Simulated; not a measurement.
# Calculated with an electronic-structure code: K2GeAs2, vacancy hop by nudged elastic band

The command:

```bash
dft run input.yaml --threads 4 --pin off --max-ram 8192MiB --backend cpu --events-out ev --progress --plain --runs-dir out
```

Input:

```yaml
crystal:
  lattice:
    - [0.0, 0.0, 13.11538]
    - [6.655835, -3.5192, 3.278845]
    - [6.655835, 3.5192, -3.278845]
  atoms:
    - { symbol: K, position: [0.16812021, 0.01981564, 0.69277207] }
    - { symbol: K, position: [0.33103943, 0.98462032, 0.304402] }
    - { symbol: K, position: [0.08678443, 0.68504665, 0.02370263] }
    - { symbol: K, position: [0.41977577, 0.30795417, 0.98387045] }
    - { symbol: Ge, position: [0.12643106, 0.50283727, 0.49920799] }
    - { symbol: Ge, position: [0.37276894, 0.50083425, 0.4998754] }
    - { symbol: As, position: [0.33573777, 0.22357367, 0.57384128] }
    - { symbol: As, position: [0.08714938, 0.42873788, 0.77857317] }
    - { symbol: As, position: [0.41224344, 0.57305334, 0.22258297] }
    - { symbol: K, position: [0.665099, 0.02358823, 0.68699129] }
    - { symbol: K, position: [0.83110198, 0.98407858, 0.30872141] }
    - { symbol: K, position: [0.58033129, 0.68834075, 0.01782265] }
    - { symbol: K, position: [0.91942751, 0.30656073, 0.98405575] }
    - { symbol: Ge, position: [0.62510842, 0.50240945, 0.49943928] }
    - { symbol: Ge, position: [0.87334909, 0.50122071, 0.50032376] }
    - { symbol: As, position: [0.66400322, 0.77603277, 0.43101805] }
    - { symbol: As, position: [0.83530374, 0.22529433, 0.57008838] }
    - { symbol: As, position: [0.58569601, 0.42781574, 0.7745485] }
    - { symbol: As, position: [0.91309809, 0.57022792, 0.22057832] }
kpoints:
  mp_grid: { grid: [2, 2, 2] }
magnetization:
  spin_polarized: false
scf:
  occupations: { method: gaussian, width: 0.1 }
hamiltonian:
  pseudopotentials: { kind: paw }
  xc: pbe
basis:
  ecutwfc: 420
neb:
  images: 3
  relax_end_points: true
  climbing: true
  f_tol: 0.1
  max_iterations: 40
  order_check: false
  final_atoms:
    - { symbol: K, position: [0.16812021, 0.01981564, 0.69277207] }
    - { symbol: K, position: [0.33103943, 0.98462032, 0.304402] }
    - { symbol: K, position: [0.08678443, 0.68504665, 0.02370263] }
    - { symbol: K, position: [0.41977577, 0.30795417, 0.98387045] }
    - { symbol: Ge, position: [0.12643106, 0.50283727, 0.49920799] }
    - { symbol: Ge, position: [0.37276894, 0.50083425, 0.4998754] }
    - { symbol: As, position: [0.33573777, 0.22357367, 0.57384128] }
    - { symbol: As, position: [0.08714938, 0.42873788, 0.77857317] }
    - { symbol: As, position: [0.41224344, 0.57305334, 0.22258297] }
    - { symbol: K, position: [0.665099, 0.02358823, 0.68699129] }
    - { symbol: K, position: [0.83110198, 0.98407858, 0.30872141] }
    - { symbol: K, position: [0.58033129, 0.68834075, 0.01782265] }
    - { symbol: K, position: [0.91942751, 0.30656073, 0.98405575] }
    - { symbol: Ge, position: [0.62510842, 0.50240945, 0.49943928] }
    - { symbol: Ge, position: [0.87334909, 0.50122071, 0.50032376] }
    - { symbol: As, position: [0.66400322, 0.77603277, 0.43101805] }
    - { symbol: As, position: [0.83530374, 0.22529433, 0.57008838] }
    - { symbol: As, position: [0.58569601, 0.42781574, 0.7745485] }
    - { symbol: As, position: [1.1623454, 0.77611727, 0.42333366] }
```

Origin of the cell: a database entry, scaled a little.

The cell is 2×1×1 cells of K2GeAs2 with one As taken out; atom 19 (As) hops into the empty site, 4.26 Å away before the end points are relaxed. All atoms were shaken by about 0.02 Å first.

Output (shortened):

```
SCF iter   1: F=—  HF=-63481.660431 eV  Δρ=1.48e-3  dr2=4.13e-2  defer=6
SCF iter   2: F=—  HF=-63481.647946 eV  Δρ=9.26e-4  dr2=1.17e-2  defer=7
SCF iter   3: F=—  HF=-63481.646100 eV  Δρ=4.56e-4  dr2=4.65e-3  defer=7
[… 5 lines left out …]
SCF iter   9: F=—  HF=-63481.644941 eV  Δρ=4.58e-6  dr2=3.48e-7  defer=6
SCF iter  10: F=—  HF=-63481.644941 eV  Δρ=2.42e-6  dr2=1.21e-7
SCF iter  11: F=-63481.644941 eV  HF=-63481.644941 eV  Δρ=9.46e-7  dr2=9.23e-9
NEB iter   1: max|band force component| = 4.751e2 eV/Å  barrier→ = 96.9032 eV  barrier← = 96.9033 eV  Δτ_max = 0.2000 Å  (70 SCF iters)
NEB iter   2: max|band force component| = 9.906e1 eV/Å  barrier→ = 25.3852 eV  barrier← = 25.3853 eV  Δτ_max = 0.1988 Å  (37 SCF iters)
NEB iter   3: max|band force component| = 7.140e1 eV/Å  barrier→ = 18.0310 eV  barrier← = 18.0312 eV  Δτ_max = 0.2000 Å  (35 SCF iters)
NEB iter   4: max|band force component| = 3.001e1 eV/Å  barrier→ = 7.8610 eV  barrier← = 7.8611 eV  Δτ_max = 0.2000 Å  (36 SCF iters)
NEB iter   5: max|band force component| = 1.516e1 eV/Å  barrier→ = 4.1125 eV  barrier← = 4.1127 eV  Δτ_max = 0.2000 Å  (33 SCF iters)
NEB iter   6: max|band force component| = 6.175e0 eV/Å  barrier→ = 2.4049 eV  barrier← = 2.4051 eV  Δτ_max = 0.2000 Å  (37 SCF iters)
NEB iter   7: max|band force component| = 2.880e0 eV/Å  barrier→ = 1.7044 eV  barrier← = 1.7046 eV  Δτ_max = 0.2000 Å  (34 SCF iters)
NEB iter   8: max|band force component| = 7.693e-1 eV/Å  barrier→ = 1.5942 eV  barrier← = 1.5943 eV  Δτ_max = 0.1627 Å  (30 SCF iters)
NEB iter   9: max|band force component| = 6.040e-1 eV/Å  barrier→ = 1.3733 eV  barrier← = 1.3735 eV  Δτ_max = 0.1050 Å  (31 SCF iters)
NEB iter  10: max|band force component| = 1.350e-1 eV/Å  barrier→ = 1.3210 eV  barrier← = 1.3212 eV  CI = image 2  Δτ_max = 0.0407 Å  (29 SCF iters)
NEB iter  11: max|band force component| = 7.798e-2 eV/Å  barrier→ = 1.3117 eV  barrier← = 1.3119 eV  CI = image 2  Δτ_max = 0.0890 Å  (27 SCF iters)
NEB iter  12: max|band force component| = 3.535e-1 eV/Å  barrier→ = 1.3097 eV  barrier← = 1.3098 eV  CI = image 2  Δτ_max = 0.0485 Å  (9 SCF iters)
NEB iter  13: max|band force component| = 5.675e-2 eV/Å  barrier→ = 1.3071 eV  barrier← = 1.3073 eV  CI = image 2  Δτ_max = 0.0430 Å  (24 SCF iters)
NEB iter  14: max|band force component| = 1.176e-1 eV/Å  barrier→ = 1.3068 eV  barrier← = 1.3069 eV  CI = image 2  Δτ_max = 0.0406 Å  (8 SCF iters)
NEB iter  15: max|band force component| = 3.497e-2 eV/Å  barrier→ = 1.3054 eV  barrier← = 1.3055 eV  CI = image 2  Δτ_max = 0.0000 Å  (24 SCF iters)
--- NEB band (5 images, 15 band iterations, 464 SCF iterations, 81 more in tests of the images' electronic states and relaxations of end points) ---
  forward barrier  = 1.305390 eV
  backward barrier = 1.305548 eV
  lagrangian_above_aufbau_ev (what the smearing adds, to first order; not taken off the barriers): saddle image -0.021700 eV, end points -0.008463 and -0.008468 eV
  climbing image's point = of an order that was not read
  energies are F+E_penalty+E_count in eV, relative to image 0
  image     s (Å)  Δ vs image 0  max|band force component| (eV/Å)
      0    0.0000      0.000000                                 —
      1    1.5383      0.696661                          3.497e-2
  *   2    3.0764      1.305390                          3.169e-2
      3    4.5763      0.737009                          2.743e-2
      4    6.0756     -0.000158                                 —
```

The converged band:

```json
{"image": "0", "path over all atoms (Å)": "0.00", "ΔF (eV)": "0.000", "As x": "5.23", "y": "-1.17", "z (Å)": "13.10"}
{"image": "1", "path over all atoms (Å)": "1.54", "ΔF (eV)": "0.697", "As x": "6.07", "y": "-1.82", "z (Å)": "13.59"}
{"image": "2", "path over all atoms (Å)": "3.08", "ΔF (eV)": "1.305", "As x": "6.78", "y": "-2.37", "z (Å)": "14.72"}
{"image": "3", "path over all atoms (Å)": "4.58", "ΔF (eV)": "0.737", "As x": "7.40", "y": "-1.83", "z (Å)": "15.84"}
{"image": "4", "path over all atoms (Å)": "6.08", "ΔF (eV)": "0.000", "As x": "8.13", "y": "-1.21", "z (Å)": "16.41"}
```

Highest image (2), forces in eV/Å:

```xyz
19
Lattice="0.000 0.000 13.115 6.656 -3.519 3.279 6.656 3.519 -3.279" Properties=species:S:1:pos:R:3:forces:R:3 pbc="T T T" image=2
K     4.611    2.505    0.036    0.003   -0.005   -0.009
K     8.466   -2.306    6.696   -0.002   -0.007   -0.002
K     4.367   -2.215    3.626    0.005   -0.012    0.005
K     8.328    2.496    3.296   -0.005    0.000   -0.004
Ge    6.623   -0.037    1.654   -0.007   -0.001    0.006
Ge    6.641   -0.271    4.888    0.000    0.001   -0.020
As    5.220    1.176    3.227   -0.005    0.010    0.003
As    7.747    1.379    0.048    0.014    0.006   -0.006
As    5.044   -1.024    6.758    0.015    0.013   -0.002
K     4.929    2.482    6.465   -0.006   -0.010    0.000
K     9.099   -2.371   12.577    0.003    0.003   -0.002
K     4.821   -2.360    9.761    0.008    0.005   -0.001
K     8.782    2.361    9.799    0.000   -0.005    0.005
Ge    6.676    0.166    8.221    0.010    0.000    0.031
Ge    6.557   -0.156   11.542   -0.012    0.002   -0.008
As    8.157   -1.077    9.759    0.012   -0.017    0.001
As    5.616    1.607    9.979   -0.016    0.028   -0.005
As    8.054    1.205    6.433   -0.021   -0.007    0.004
As    6.783   -2.369   14.716    0.004   -0.004    0.002
```

Barrier of this path: 1.31 eV forwards, 1.31 eV backwards, after 15 band iterations.

Caveats: no moments, though an odd count or open d shells may carry them; the k mesh is coarse if the cell is a metal; a small cell with a neutral vacancy and no spin, whose shape can make like sites unlike; the cell is held at a rescaled volume, and strain moves barriers; the hop was drawn among near neighbours and need not be the easiest path; few images and a loose tolerance, and neither the top nor the ends were tested for their order.

Time: 13 min on 4 threads of Intel(R) Xeon(R) Platinum 8259CL CPU @ 2.50GHz (Skylake/Cascade Lake), on a shared host, peak memory 3.3 GiB, from the program's own first density.
